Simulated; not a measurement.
According to LDA in a plane-wave PAW code, WS2 in the trigonal phase (R3m; W on 3a, S on 3a, S on 3a) relaxes to a = 3.130 Å, c = 18.174 Å. W has 6 nearest neighbours from 2.39 Å (trigonal prismatic); S on 3a has 3 nearest neighbours from 2.39 Å (trigonal pyramidal); S on 3a has 3 nearest neighbours from 2.39 Å (trigonal pyramidal). Against the elements it lies at -0.95 eV/atom, with no fitted shifts.

The Kohn–Sham gap is 0.86 eV (indirect). The electron mass is 0.41, 0.56, 0.56 mₑ (principal values). The hole mass is 0.59, 0.59, 0.77 mₑ (principal values).

Without the LO–TO term the highest mode at Γ lies at 437 cm⁻¹.

The first step of the workflow began from a Materials Project structure, measured or hypothetical; the Crystallography Open Database files this formula in space group No. 160, but the cells were not matched. It is not the phase usual at ambient conditions (space group No. 194). The LDA relaxation kept the symmetry of its start; whether a distortion lowers the energy is not shown. The run is not spin-polarised. A crystal of weakly bound layers computed without a dispersion correction: the cell and the soft elastic constants depend strongly on that. The references are the lowest solids computed at this level, not always the standard phases. Scalar-relativistic: spin–orbit coupling is off unless named, which matters more the heavier the elements.

Potentials: the later of the program's two PAW sets.
